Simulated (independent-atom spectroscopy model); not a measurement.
# Data sheet for LaH₃ from an independent-atom model

Density 5.447 g/cm³ (from a DFT-relaxed cell); formula mass 142 g/mol; mass fractions La 97.9 %, H 2.1 %.

**X-ray fluorescence.** Calculated with the Sherman equation for a thick sample under monochromatic light: primary fluorescence only, ideal detector. Only a fixed set of main lines is modelled (Kα, Kβ; from Sc Lℓ, Lη, Lα, Lβ1-4,6,15, Lγ1-3; from Gd Mα and Mβ, which are rough), and Siegbahn partners within 80 eV are merged at their weighted mean. Lines under 1 keV or 0.3 % are left out.

Conditions: 30 keV photons, incidence 45°, take-off 45° from the surface.

| energy (keV) | assignment | relative intensity | depth (μm) |
| --- | --- | --- | --- |
| 4.121 | La Lℓ | 2.9 | 3.1 |
| 4.529 | La Lη | 1.6 | 3.9 |
| 4.649 | La Lα1,2 | 100.0 | 4.1 |
| 5.042 | La Lβ1 | 74.3 | 5.0 |
| 5.062 | La Lβ4 | 23.0 | 5.1 |
| 5.143 | La Lβ3 | 36.7 | 5.3 |
| 5.212 | La Lβ6 | 1.2 | 5.5 |
| 5.384 | La Lβ2,15 | 23.3 | 5.9 |
| 5.792 | La Lγ1 | 6.3 | 2.6 |
| 6.069 | La Lγ2,3 | 5.7 | 2.1 |

The depth is the 1/e sampling depth of each line in this geometry.

**Electron-excited X-ray lines.** Calculated thin-foil intensities (RBEB ionisation, xraylib yields and rates) for an ideal detector. Only a fixed set of main lines is modelled (Kα, Kβ; from Sc Lℓ, Lη, Lα, Lβ1-4,6,15, Lγ1-3; from Gd Mα and Mβ, which are rough), and Siegbahn partners within 80 eV are merged at their weighted mean. Lines under 0.5 % are left out.

Conditions: 100 keV beam, spectrum up to 20 keV.

| energy (keV) | assignment | relative intensity |
| --- | --- | --- |
| 4.121 | La Lℓ | 3.9 |
| 4.529 | La Lη | 1.2 |
| 4.649 | La Lα1,2 | 100.0 |
| 5.042 | La Lβ1 | 44.0 |
| 5.062 | La Lβ4 | 6.7 |
| 5.143 | La Lβ3 | 10.3 |
| 5.212 | La Lβ6 | 0.89 |
| 5.384 | La Lβ2,15 | 16.3 |
| 5.792 | La Lγ1 | 7.4 |
| 6.069 | La Lγ2,3 | 4.0 |

**X-ray optical constants.** Computed refractive index n = 1 − δ + iβ (Henke tables, independent atoms, no near-edge structure). The attenuation length counts photoabsorption alone, and no critical angle is given where β exceeds 0.3 δ.

| hν (eV) | δ | β | attenuation length (μm) | critical angle (°) |
| --- | --- | --- | --- | --- |
| 137 | 4.257e-02 | 2.722e-02 | 0.0265 | – |
| 183.3 | 1.587e-02 | 1.278e-03 | 0.421 | 10.2 |
| 248 | 6.545e-03 | 1.325e-03 | 0.300 | 6.56 |
| 676.8 | 9.060e-04 | 2.638e-04 | 0.553 | 2.44 |
| 929.7 | 5.272e-04 | 5.425e-04 | 0.196 | – |
| 7900 | 1.493e-05 | 2.569e-06 | 4.86 | 0.313 |
| 8047.8 | 1.443e-05 | 2.403e-06 | 5.10 | 0.308 |
| 9251.7 | 1.110e-05 | 1.450e-06 | 7.36 | 0.270 |
| 12398.4 | 6.239e-06 | 4.929e-07 | 16.1 | 0.202 |
| 25100 | 1.499e-06 | 3.501e-08 | 112 | 0.0992 |

The total electron density is 1.39 per Å³.
